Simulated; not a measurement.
LaBr₂:
```
LaBr2
1.0
    4.11078     0.00000     0.00000
   -2.05539     3.56004     0.00000
    0.00000     0.00000    14.07548
La Br
2 4
Direct
  0.00000   0.00000   0.75000
  0.00000   0.00000   0.25000
  0.33333   0.66667   0.11324
  0.66667   0.33333   0.88676
  0.66667   0.33333   0.61324
  0.33333   0.66667   0.38676
```
The run started spin-polarised and ended ferromagnetic; on a coarse mesh, the order with neighbouring layers antiparallel is practically equal in energy.

This is the r²SCAN+D4-relaxed structure.

Q: All from r²SCAN+D4 (plane waves, PAW), unless another level is named. Give the conduction-band minimum.

A: on the Γ–M line, 88 % of the way from Γ (6 equivalent valleys).

Q: Predict the weight of the conduction-edge state by species (Voronoi cells).

A: La 68 %, Br 32 %.

Q: Predict the weight of the valence-edge state by species (Voronoi cells).

A: La 76 %, Br 24 %.

Space group P6_3/mmc. The workflow started from a Materials Project entry (that database holds measured and hypothetical structures alike); the Crystallography Open Database files this formula in space group No. 194, but the cells were not matched. Its standing as an ambient phase is unchecked. Symmetry was held in the r²SCAN+D4 relaxation; whether a distortion lowers the energy is not shown. Spin order of the final state: ferromagnetic, chosen from 2 collinear starts compared on coarse meshes (ties went to the first, and starts can fall back to one state), not a proven ground state. Other orbital occupations within this spin state were not tried. No Hubbard U is applied. Scalar-relativistic: spin–orbit coupling is off unless named, which matters more the heavier the elements.

Potentials: the later of the program's two PAW sets.
